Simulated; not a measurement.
## TiC and its competing phases

Method: DFT PBE, scalar-relativistic, plane waves, PAW. All cells share a 420 eV cutoff and Γ-centred k meshes spaced at most about 0.3 Å⁻¹ (about 0.25 or finer for metals, 2π included). No spin polarisation.

Formation energies are uncorrected and refer to the elements' standard structures at the same level.

Temperature and zero-point effects are left out. The reference form of C is held partly by dispersion forces, which this level lacks.

The competitors are the elements and 4 reference phases of this chemical system (from databases or known types: Ti2C, Ti3C2, Ti8C5, TiC), relaxed at the same level; other known phases may be missing.

The candidate was reached from: random cell.

```xyz
2
Lattice="1.5683 -2.3503 0.0000 1.5683 2.3503 0.0000 0.0000 0.0000 2.8930" Properties=species:S:1:pos:R:3 pbc="T T T"
Ti    1.5683    0.0000    0.0000
C     0.0000    0.0000    1.4465
```

**Question.** Where does it stand against these competitors?

**Answer.** Not the lowest form: another structure of the same formula lies lower. Its formation energy is -0.073 eV/atom. The lowest competing phase at this composition is this:

```json
{"phase": "TiC", "space group": "Fm-3m (No. 225)", "source": "textbook type", "share of atoms": "1.0000", "ΔE_f (eV/atom)": "-0.831"}
```

The candidate lies 0.76 eV/atom above this phase. The candidate matches no cell in the subsets of the Crystallography Open Database and the Materials Project at hand. The margin is far too high for a likely synthesis. Shaken at random and relaxed again it fell by 0.76 eV/atom, so it probably isn't a firm minimum.
